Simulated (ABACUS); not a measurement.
A self-consistent single point of SnTe (Fm-3m, 2 atoms in the cell; from Materials Project mp-1883) with ABACUS.

All values come from this method and carry its errors: PBE, PseudoDojo 0.5 standard norm-conserving PBE (tails mended) pseudopotentials (plane waves; ABACUS 3.10.1).

```yaml
crystal:
  lattice:
    - [0.00000, 3.18581, 3.18581]
    - [3.18581, 0.00000, 3.18581]
    - [3.18581, 3.18581, 0.00000]
  atoms:
    - { symbol: Sn, position: [0.00000, 0.00000, 0.00000] }
    - { symbol: Te, position: [0.50000, 0.50000, 0.50000] }
```

Reference input (self-consistent single point, DFT, PBE, plane waves, PseudoDojo 0.5 standard norm-conserving PBE (tails mended) pseudopotentials): KPT = Gamma 6 6 6 0 0 0; basis_type = pw; dft_functional = PBE; ecutwfc = 82.3 Ry; smearing_method = gaussian; smearing_sigma = 0.0199916 Ry; potentials = PseudoDojo 0.5 standard norm-conserving PBE (tails mended); symmetry = 1; ks_solver = dav; scf_nmax = 100; scf_thr = 1.0e-09 Ry; mixing_type = broyden. This run's input differs from it in these lines:

```diff
@@ -47,3 +47,3 @@
 Gamma
-6 6 6 0 0 0
+14 14 14 0 0 0
```

Output, abridged:

```
 SELF-CONSISTENT
 -------------------------------------------
                                 init_chg = atomic

 PW ALGORITHM --------------- ION=   1  ELEC=   1--------------------------------

 Notice: Threshold on eigenvalues was too large.

 Density error is 0.0196301133811
                          Error Threshold = 6.61915612454e-05
 E_KohnSham     -367.2826055673      -4997.1362120021
 E_Fermi        0.6910313146         9.4019633749

 PW ALGORITHM --------------- ION=   1  ELEC=   2--------------------------------

 Density error is 0.00338487961817
                          Error Threshold = 6.54337112705e-05
   [... lines left out ...]

 Density error is 4.58468095031e-09
                          Error Threshold = 3.05357720271e-10
 E_KohnSham     -367.2881014280      -4997.2109870231
 E_Fermi        0.6936664842         9.4378166974

 PW ALGORITHM --------------- ION=   1  ELEC=   7--------------------------------

 Density error is 9.41571885016e-11
                          Error Threshold = 1.52822698344e-11
 E_KohnSham     -367.2881014302      -4997.2109870525
 E_KS(sigma->0) -367.2879961362      -4997.2095544549
 E_entropy(-TS) -0.0002105879        -0.0028651953
 E_Fermi        0.6936746834         9.4379282532
 charge density convergence is achieved
 final etot is -4997.2109871 eV
 EFERMI = 9.4379282532 eV

 STATE ENERGY(eV) AND OCCUPATIONS    NSPIN == 1
   [... 22 lines left out ...]

 TOTAL-FORCE (eV/Angstrom)
                       Sn1         0.0000000000         0.0000000000         0.0000000000
                       Te1         0.0000000000         0.0000000000         0.0000000000

 TOTAL-STRESS (KBAR)
         6.6341090406        -0.0000000000        -0.0000000000
        -0.0000000000         6.6341090406         0.0000000000
        -0.0000000000         0.0000000000         6.6341090406
 TOTAL-PRESSURE: 6.634109 KBAR

 --------------------------------------------
 !FINAL_ETOT_IS -4997.2109870525036968 eV
 --------------------------------------------
```

The run converged in 7 iterations. Against the reference run the free energy rises by 1.5 meV/atom and the pressure moves little (0.67 to 0.66 GPa).

This run is one point of a test of settings, so its values need not be converged; read them against the reference run alone. The structure comes from a collection of computed structures, made at another level of theory; the collection holds predicted forms beside known ones.

Cost on one core: very roughly 2.8 core-minutes.

“Tails mended”: in these copies of the files the far tail of each local potential was reset to the Coulomb form.
